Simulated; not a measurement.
Notes on K3SbO4

```
CELL_PARAMETERS angstrom
-3.04540 3.04540 4.16495
3.04540 -3.04540 4.16495
3.04540 3.04540 -4.16495
ATOMIC_POSITIONS crystal
Sb 0.00000 0.00000 0.00000
K 0.75000 0.25000 0.50000
K 0.25000 0.75000 0.50000
O 0.26530 0.26530 0.34060
O 0.73470 0.07530 0.00000
O 0.92470 0.92470 0.65940
O 0.07530 0.73470 0.00000
K 0.50000 0.50000 0.00000
```

Method: PBE, no spin polarisation; PAW, plane waves to 420 eV, 6×6×6 Γ-centred mesh, fermi-dirac occupations (width 0.1 eV), atoms fixed.

(1) Is there a gap, and of what kind?

(2) Describe some of the short contacts.

(3) Where is the largest force?

(4) Which orbitals make up the band edges?

Origin: a known structure type with other elements, at an estimated volume, so it need not be a known compound. 

## Answers

(1) The gap is 3.30 eV, indirect (the least direct gap found is 3.39 eV). A semilocal functional usually gives too small a gap.

(2) Sb–O at 1.67 Å: least valence density 1.51 e/Å³ and ELF 0.31 there. K–O at 2.60 Å: least valence density 0.16 e/Å³ and ELF 0.06 there, a closed-shell (ionic or weak) contact. Both are smooth PAW fields, read partly inside the augmentation spheres.

(3) The largest is on O5 (and as large on other atoms): 12.76 eV/Å, components (7.76, -7.76, -6.51). It makes 178° with the line to a nearest neighbour, Sb1 at 1.67 Å, pointing away from it.

(4) Within 0.7 eV of the edges, the states project mainly on O p (95 %) below the gap and on K s (68 %) and O s (17 %) above it.

The run behind this (8 atoms in its input) needed 89 s (wall time) on one thread (processor not recorded). The program was a development build.
